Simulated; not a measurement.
# Energy against total moment in Ca7FeO8

Ca7FeO8 is taken as a small unrelaxed cell with one substitutional d or f atom, 16 atoms in the cell. One Ca of COD entry 9006723 is replaced by Fe, with no charge compensation.

```
CELL_PARAMETERS angstrom
0.00000 4.91400 4.91400
4.91400 0.00000 4.91400
4.91400 4.91400 0.00000
ATOMIC_POSITIONS crystal
Ca 0.00000 0.00000 0.00000
Ca 0.00000 0.00000 0.50000
Ca 0.00000 0.50000 0.00000
Ca 0.00000 0.50000 0.50000
Ca 0.50000 0.00000 0.00000
Ca 0.50000 0.00000 0.50000
Ca 0.50000 0.50000 0.00000
Fe 0.50000 0.50000 0.50000
O 0.25000 0.25000 0.25000
O 0.25000 0.25000 0.75000
O 0.25000 0.75000 0.25000
O 0.25000 0.75000 0.75000
O 0.75000 0.25000 0.25000
O 0.75000 0.25000 0.75000
O 0.75000 0.75000 0.25000
O 0.75000 0.75000 0.75000
```

Site labels below count the atoms in this order, from 1.

Method: DFT, r2SCAN, PAW, plane waves, scalar-relativistic (development build ahead of 0.2.0).

| Setting | Value |
| --- | --- |
| Plane-wave cutoff | 500 eV |
| k-point mesh | 2×2×2 (Γ-centred) |
| Occupations | Fermi–Dirac smearing, 0.02 eV |

Site moments are integrals over atomic spheres and don't add up to the total.

A semilocal functional without U tends to delocalise d and f electrons, and can give a metal where the real compound is an insulator.

The mesh is coarse, so energy differences (and at times their sign) aren't converged.

The total moment of the cell is held fixed (separate Fermi levels for the two spins), shared at the start among the Fe atoms with one sign; no search for lower states follows. F is the free energy per cell, and F(lowest) that of the lowest run, the runs with a free moment included. A row is the solution that its start led to, not a proven minimum at that M. The run at M = 0 starts without moments and gives the spin-unpolarised solution. The cell holds one magnetic atom, so only parallel order fits; orders in a larger cell may lie lower. The program warns that the SCF threshold is loose for stress, so pressures can be off by 0.1 GPa or more.

The run at M = 4.00 μB took 6.7 s on 4 threads of Arm Neoverse V2, on a shared host, peak memory 1.3 GiB.

```tsv
fixed M (μB/cell)	F − F(lowest) (meV/cell)	moments of Fe8 (μB)	absolute moment (μB)	pressure (GPa)
0.00	1838	0.00	0.00	-12.4
2.00	1871	2.16	2.60	-11.5
4.00	0	3.63	4.19	-10.9
6.00	2765	4.34	6.07	-8.1
```

The lowest fixed-moment run is the one at M = 4.00 μB (0 meV). With the constraint released: “usual moment, free total moment [Fe8 4.00 μB]” ends at 4.00 μB, 0 meV; “usual moment scaled by 0.1, free total moment [Fe8 0.40 μB]” ends at 0.00 μB, 1838 meV. The M = 0 row needn't join the curve of the others.
